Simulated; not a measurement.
Input:

Input:
```yaml
crystal:
  lattice:
    - [3.672023672, 0.0, 0.0]
    - [0.0, 3.672023672, 0.0]
    - [0.0, 0.0, 3.672023672]
  atoms:
    - { symbol: Cu, position: [0.0, 0.5, 0.5] }
    - { symbol: Cu, position: [0.5, 0.0, 0.5] }
    - { symbol: Cu, position: [0.5, 0.5, 0.0] }
    - { symbol: Au, position: [0.0, 0.0, 0.0] }
kpoints:
  mp_grid: { grid: [11, 11, 11] }
basis: { xc_grid: 2 }
hamiltonian:
  xc: lda
  pseudopotentials: { paw: { folder: ./paw }, kind: paw }
scf:
  occupations: { method: gaussian, width: 0.1 }
relax:
  f_tol: 0.002
  max_steps: 60
  cell: { stress_tol: 0.015 }
output: { eigenvalues: true }
```

Output (shortened):

```
Pseudopotential: Cu, paw, valence charge 19
Pseudopotential: Au, paw, valence charge 19
Functional definition: SPW92
Crystal: 4 atoms, lattice volume = 49.513 Å³
Basis set: ecut = 420 eV, 949 PW (Γ), exchange–correlation on 50×50×50 points (8 copies of the dense FFT grid, shifted against one another)
Bands: 46, of which v1, the nominal top of the filled ones, is band 38 counted from 1 (37 counted from 0)
Symmetry: 48 space group operations
Space group: Pm-3m (ITA 221), of the structure as read, at distance tolerance 3.7e-5 Å
k-points: 56 of 1331
SCF iter   1: F=—  HF=-32539.773589 eV  |F-HF|=—  |Δ(HF+E_count)|=         —  Δρ=1.98e-1  dr2=3.10e1  ethr=3.10e-3  ⟨swp⟩=4.7  Hψ=7981  notcnv=0  defer=35
preconditioner: auto → Resta (q_TF=auto, 2.930 Å⁻¹)
SCF iter   2: F=—  HF=-32535.561622 eV  |F-HF|=—  |Δ(HF+E_count)|=    4.21e0  Δρ=9.99e-2  dr2=8.96e0  ethr=3.10e-3  ⟨swp⟩=2.5  Hψ=4758  notcnv=0  defer=149
preconditioner: auto → Kerker (q_TF=auto, 2.930 Å⁻¹)
SCF iter   3: F=—  HF=-32533.949344 eV  |F-HF|=—  |Δ(HF+E_count)|=    1.61e0  Δρ=3.89e-2  dr2=6.06e-1  ethr=3.10e-3  ⟨swp⟩=2.9  Hψ=4531  notcnv=0  defer=149
SCF iter   4: F=—  HF=-32533.782443 eV  |F-HF|=—  |Δ(HF+E_count)|=   1.67e-1  Δρ=1.40e-2  dr2=1.77e-1  ethr=7.98e-4  ⟨swp⟩=2.0  Hψ=4214  notcnv=0  defer=148
SCF iter   5: F=—  HF=-32533.734895 eV  |F-HF|=—  |Δ(HF+E_count)|=   4.75e-2  Δρ=3.71e-3  dr2=1.21e-2  ethr=2.32e-4  ⟨swp⟩=2.1  Hψ=3735  notcnv=0  defer=148
SCF iter   6: F=—  HF=-32533.729334 eV  |F-HF|=—  |Δ(HF+E_count)|=   5.56e-3  Δρ=1.27e-3  dr2=1.88e-3  ethr=1.60e-5  ⟨swp⟩=2.1  Hψ=4136  notcnv=0  defer=148
SCF iter   7: F=—  HF=-32533.728988 eV  |F-HF|=—  |Δ(HF+E_count)|=   3.46e-4  Δρ=4.55e-4  dr2=1.02e-4  ethr=2.47e-6  ⟨swp⟩=2.0  Hψ=3555  notcnv=0  defer=148
SCF iter   8: F=—  HF=-32533.728942 eV  |F-HF|=—  |Δ(HF+E_count)|=   4.64e-5  Δρ=1.58e-4  dr2=9.24e-6  ethr=1.34e-7  ⟨swp⟩=2.0  Hψ=3659  notcnv=0  defer=148
SCF iter  10: F=-32533.728942 eV  HF=-32533.728942 eV  |F-HF|=5.04e-8  |Δ(HF+E_count)|=   1.23e-6  Δρ=1.18e-5  dr2=7.98e-8  ethr=1.32e-10  ⟨swp⟩=8.8  Hψ=12458  notcnv=0
SCF 1 converged in 10 iterations: F = -32533.728942 eV  dr2 = 7.98e-8
relax step   1: F+E_penalty+E_count = -32533.72894195 eV  Δ(F+E_penalty+E_count) = +0.000e0 eV  max|allowed force component| = 0.0 eV/Å  Δτ_max = 0.0000 Å  P = -0.103 GPa  Ω = 49.513 Å³  (10 SCF iters, dr2 threshold 1.00e-7 eV, accepted)
Crystal: 4 atoms, lattice volume = 49.491 Å³
iter 1 solved again at ethr=5.47e-9 eV; its pass at ethr=3.10e-3 eV (dr2=4.16e-6 eV) is discarded
SCF iter   1: F=—  HF=-32533.728963 eV  |F-HF|=—  |Δ(HF+E_count)|=         —  Δρ=9.94e-5  dr2=4.27e-6  ethr=5.47e-9  ⟨swp⟩=2.2  Hψ=9884  notcnv=0
preconditioner: auto → Kerker (q_TF=auto, 2.930 Å⁻¹)
SCF iter   2: F=—  HF=-32533.728963 eV  |F-HF|=—  |Δ(HF+E_count)|=   8.76e-7  Δρ=3.69e-5  dr2=1.08e-6  ethr=5.47e-9  ⟨swp⟩=2.8  Hψ=3663  notcnv=0
SCF iter   3: F=—  HF=-32533.728962 eV  |F-HF|=—  |Δ(HF+E_count)|=   2.61e-7  Δρ=1.87e-5  dr2=2.44e-7  ethr=1.41e-9  ⟨swp⟩=2.4  Hψ=3785  notcnv=0
SCF iter   4: F=—  HF=-32533.728962 eV  |F-HF|=—  |Δ(HF+E_count)|=   5.24e-8  Δρ=9.61e-6  dr2=6.57e-8  ethr=3.22e-10  ⟨swp⟩=2.0  Hψ=3220  notcnv=0
iter 5 did not close the SCF: its close was put off for the readings that it lacked (scf_convergence_deferred on its scf_iter line)
SCF iter   5: F=-32533.728962 eV  HF=-32533.728962 eV  |F-HF|=9.02e-10  |Δ(HF+E_count)|=   2.14e-8  Δρ=2.04e-6  dr2=2.67e-9  ethr=8.65e-11  ⟨swp⟩=2.1  Hψ=3312  notcnv=0
SCF iter   6: F=-32533.728962 eV  HF=-32533.728962 eV  |F-HF|=8.73e-10  |Δ(HF+E_count)|=   1.59e-9  Δρ=1.11e-6  dr2=9.74e-10  ethr=3.52e-12  ⟨swp⟩=2.0  Hψ=7274  notcnv=0
SCF 2 converged in 6 iterations: F = -32533.728962 eV  dr2 = 9.74e-10
relax step   2: F+E_penalty+E_count = -32533.72896220 eV  Δ(F+E_penalty+E_count) = -2.025e-5 eV  max|allowed force component| = 0.0 eV/Å  Δτ_max = 0.0000 Å  P = -0.018 GPa  Ω = 49.491 Å³  energy of the carried Pulay correction = +1.190e-5 eV  (6 SCF iters, …
Crystal: 4 atoms, lattice volume = 49.486 Å³
iter 1 solved again at ethr=2.47e-10 eV; its pass at ethr=3.10e-3 eV (dr2=1.88e-7 eV) is discarded
SCF iter   1: F=—  HF=-32533.728965 eV  |F-HF|=—  |Δ(HF+E_count)|=         —  Δρ=2.06e-5  dr2=1.95e-7  ethr=2.47e-10  ⟨swp⟩=2.1  Hψ=9847  notcnv=0
preconditioner: auto → Kerker (q_TF=auto, 2.931 Å⁻¹)
SCF iter   2: F=—  HF=-32533.728965 eV  |F-HF|=—  |Δ(HF+E_count)|=   3.92e-8  Δρ=7.98e-6  dr2=5.35e-8  ethr=2.47e-10  ⟨swp⟩=2.1  Hψ=3664  notcnv=0
SCF iter   3: F=—  HF=-32533.728965 eV  |F-HF|=—  |Δ(HF+E_count)|=   1.40e-8  Δρ=4.24e-6  dr2=1.00e-8  ethr=7.05e-11  ⟨swp⟩=2.5  Hψ=3747  notcnv=0
SCF iter   4: F=—  HF=-32533.728965 eV  |F-HF|=—  |Δ(HF+E_count)|=   2.54e-9  Δρ=1.95e-6  dr2=2.86e-9  ethr=1.32e-11  ⟨swp⟩=2.1  Hψ=3411  notcnv=0
iter 5 did not close the SCF: its close was put off for the readings that it lacked (scf_convergence_deferred on its scf_iter line)
SCF iter   5: F=-32533.728965 eV  HF=-32533.728965 eV  |F-HF|=6.55e-11  |Δ(HF+E_count)|=  8.84e-10  Δρ=4.02e-7  dr2=1.34e-10  ethr=3.77e-12  ⟨swp⟩=2.1  Hψ=3424  notcnv=0
SCF iter   6: F=-32533.728965 eV  HF=-32533.728965 eV  |F-HF|=2.55e-11  |Δ(HF+E_count)|=  5.46e-11  Δρ=2.25e-7  dr2=3.25e-11  ethr=1.00e-12  ⟨swp⟩=2.0  Hψ=7346  notcnv=0
SCF 3 converged in 6 iterations: F = -32533.728965 eV  dr2 = 3.25e-11
relax step   3: F+E_penalty+E_count = -32533.72896495 eV  Δ(F+E_penalty+E_count) = -2.752e-6 eV  max|allowed force component| = 0.0 eV/Å  Δτ_max = 0.0000 Å  P =  0.000 GPa  Ω = 49.486 Å³  energy of the carried Pulay correction = +1.439e-5 eV  (6 SCF iters, …
Crystal: 4 atoms, lattice volume = 49.486 Å³
iter 1 solved again at ethr=1.06e-8 eV; its pass at ethr=3.10e-3 eV (dr2=8.06e-6 eV) is discarded
SCF iter   1: F=—  HF=-32533.728955 eV  |F-HF|=—  |Δ(HF+E_count)|=         —  Δρ=5.54e-7  dr2=5.64e-11  ethr=1.06e-8  ⟨swp⟩=3.0  Hψ=15028  notcnv=0
preconditioner: auto → Kerker (q_TF=auto, 2.931 Å⁻¹)
SCF iter   2: F=—  HF=-32533.728959 eV  |F-HF|=—  |Δ(HF+E_count)|=   3.05e-6  Δρ=5.39e-7  dr2=8.41e-11  ethr=1.00e-12  ⟨swp⟩=3.1  Hψ=5249  notcnv=0
SCF iter   3: F=—  HF=-32533.728959 eV  |F-HF|=—  |Δ(HF+E_count)|=    0.00e0  Δρ=1.87e-7  dr2=1.57e-11  ethr=1.00e-12  ⟨swp⟩=1.0  Hψ=2576  notcnv=0
SCF iter   4: F=—  HF=-32533.728959 eV  |F-HF|=—  |Δ(HF+E_count)|=  1.46e-11  Δρ=6.49e-8  dr2=1.57e-12  ethr=1.00e-12  ⟨swp⟩=1.0  Hψ=2576  notcnv=0
iter 5 did not close the SCF: its close was put off for the readings that it lacked (scf_convergence_deferred on its scf_iter line)
SCF iter   5: F=-32533.728959 eV  HF=-32533.728959 eV  |F-HF|=7.28e-12  |Δ(HF+E_count)|=  7.28e-12  Δρ=3.45e-8  dr2=6.72e-13  ethr=1.00e-12  ⟨swp⟩=1.0  Hψ=2576  notcnv=0
iter 6 did not close the SCF: its close was put off for the readings that it lacked (scf_convergence_deferred on its scf_iter line)
SCF iter   6: F=-32533.728959 eV  HF=-32533.728959 eV  |F-HF|=7.28e-12  |Δ(HF+E_count)|=  7.28e-12  Δρ=2.10e-8  dr2=2.70e-13  ethr=1.00e-12  ⟨swp⟩=1.0  Hψ=2576  notcnv=0
iter 7 did not close the SCF: its close was put off for the readings that it lacked (scf_convergence_deferred on its scf_iter line)
SCF iter   7: F=-32533.728959 eV  HF=-32533.728959 eV  |F-HF|=1.82e-11  |Δ(HF+E_count)|=  7.28e-12  Δρ=4.90e-9  dr2=2.70e-14  ethr=1.00e-12  ⟨swp⟩=1.0  Hψ=2576  notcnv=0
iter 8 did not close the SCF: its close was put off for the readings that it lacked (scf_convergence_deferred on its scf_iter line)
SCF iter   8: F=-32533.728959 eV  HF=-32533.728959 eV  |F-HF|=3.64e-12  |Δ(HF+E_count)|=  7.28e-12  Δρ=1.54e-9  dr2=8.57e-16  ethr=1.00e-12  ⟨swp⟩=1.0  Hψ=2576  notcnv=0
SCF iter   9: F=-32533.728959 eV  HF=-32533.728959 eV  |F-HF|=1.09e-11  |Δ(HF+E_count)|=  3.64e-12  Δρ=5.74e-10  dr2=7.69e-17  ethr=1.00e-12  ⟨swp⟩=1.2  Hψ=5387  notcnv=0
SCF 4 converged in 9 iterations: F = -32533.728959 eV  dr2 = 7.69e-17
relax step   4: F+E_penalty+E_count = -32533.72895851 eV  Δ(F+E_penalty+E_count) = +6.443e-6 eV  max|allowed force component| = 0.0 eV/Å  Δτ_max = 0.0000 Å  P =  0.000 GPa  Ω = 49.486 Å³  stress off target by 2.38e-4 GPa  SCF on the basis re-selected at this …
basis re-selected at this cell: Δ(F+E_penalty+E_count) = +6.443e-6 eV, ΔP =  0.000 GPa vs the last step
the relaxation is at rest under the 48 symmetry operations that the run kept from its start: a minimum is not shown …
SCF converged after 9 iterations
Stability not checked: this state was not tested for a lower state beside it, because too few of the mixer's solves of this state at the end of the SCF gave a …
Free energy (F): -32533.728959 eV
Harris-Foulkes:  -32533.728959 eV  (|F-HF|=1.09e-11)
Internal energy: -32533.723997 eV  (E = F + TS)
E sigma→0 (E₀):  -32533.726478 eV
Entropy (-TS):   -0.004962 eV (-1.240 meV/atom)
Fermi energy:    18.833704 eV
--- Per-component energies (eV) ---
  E_band       = -1211.354247
  E_kinetic    = 1368.490918
  E_local      = -14996.632367  (includes V_loc(G=0)·N_el)
  E_nonlocal   = 2788.911491
  E_hartree    = 6396.285393
  E_xc         = -423.036798
  E_vxc        = -532.105334  (∫ρ·V_xc dr)
  E_paw        = -14686.232299  (= ΣΔE_a)
  E_vpaw       = -2632.593763  (= ΣTr[D̂ρ^β])
  E_aug_tail   = 0.004023  (compensation charges beyond the density's cutoff)
  E_ewald      = -12983.386088
  E_core_change = 1.871729  (= ΣΔE_core)
  E_smearing   = -0.004962  (= −TS)
  E_closure    = 0.000000  (closes the sum)
  Σ components = -32533.728959   (vs F -32533.728959, Δ=0.00e0)
  [band-id]    e_kinetic+e_local+e_nonlocal+2·e_hartree+e_vxc+e_vpaw+e_augmentation_tail = -1211.354246   (vs E_band -1211.354247, Δ=1.22e-6)
--- Forces (eV/Å), atoms counted from 1 ---
  atom   1  Cu     0.00000000     0.00000000     0.00000000
  atom   2  Cu     0.00000000     0.00000000     0.00000000
  atom   3  Cu     0.00000000     0.00000000     0.00000000
  atom   4  Au     0.00000000     0.00000000     0.00000000
  max |Σ_I F_I| component: 0.0 eV/Å
--- Stress (GPa, compression-positive) ---
       -0.000238       0.000000       0.000000
        0.000000      -0.000238       0.000000
        0.000000       0.000000      -0.000238
  P = ⅓ Tr σ = -0.0002 GPa (-0.002 kbar)
--- Band table (eV; the first three rows and the last of 56) ---
  k-point 0: bands = ["-92.9491", "-92.9371", "-92.9371", "-87.6497", "-50.7980", "-50.7980", "-50.7980", "-50.7624", "-50.7624", "-50.7624", "-50.7345", "-50.7345", "-50.7345", "-38.8644", "-38.8644", "-38.8644", "8.5547", "11.9277", "11.9277", "12.8229", …
  k-point 1: bands = ["-92.9489", "-92.9373", "-92.9371", "-87.6498", "-50.7973", "-50.7973", "-50.7968", "-50.7625", "-50.7625", "-50.7624", "-50.7358", "-50.7350", "-50.7350", "-38.8649", "-38.8644", "-38.8644", "8.6596", "11.9695", "11.9813", "12.8462", …
  k-point 2: bands = ["-92.9482", "-92.9379", "-92.9371", "-87.6498", "-50.7952", "-50.7952", "-50.7932", "-50.7631", "-50.7631", "-50.7625", "-50.7395", "-50.7365", "-50.7365", "-38.8662", "-38.8645", "-38.8645", "8.9680", "12.0862", "12.1227", "12.9115", …
  k-point 55: bands = ["-92.9412", "-92.9410", "-92.9410", "-87.6497", "-50.8128", "-50.7936", "-50.7935", "-50.7935", "-50.7412", "-50.7412", "-50.7410", "-50.7358", "-50.7358", "-38.8685", "-38.8684", "-38.8684", "11.8944", "11.9232", "11.9232", "13.0396", …
--- Relaxed structure (3 steps of the walk, 3 accepted, 1 SCFs on fresh bases) ---
  F+E_penalty+E_count = -32533.72895851 eV   max|allowed force component| = 0.0 eV/Å   (the final SCF, on the basis selected at the relaxed cell)
  cell:  # Å, volume = 49.4859 Å³
    - [3.6713627806894746, 0.0, 0.0]
    - [0.0, 3.6713627806894746, 0.0]
    - [0.0, 0.0, 3.6713627806894746]
  atoms:
    - { symbol: Cu, position: [0.0, 0.49999999999999994, 0.49999999999999994] }
    - { symbol: Cu, position: [0.49999999999999994, 0.0, 0.49999999999999994] }
    - { symbol: Cu, position: [0.49999999999999994, 0.49999999999999994, 0.0] }
    - { symbol: Au, position: [0.0, 0.0, 0.0] }
```

Cost: about 18 core-seconds (a rough figure) on shared cores.

The cell was relaxed with LDA under the symmetry of its start. No spin polarisation was allowed. Spin–orbit coupling is left out wherever it is not named.

Potentials: the earlier of the program's two PAW sets. The files were generated under PBE; for other functionals the program regenerates the frozen cores, and for LDA and PBEsol the local potential too.

The program is a plane-wave DFT code.
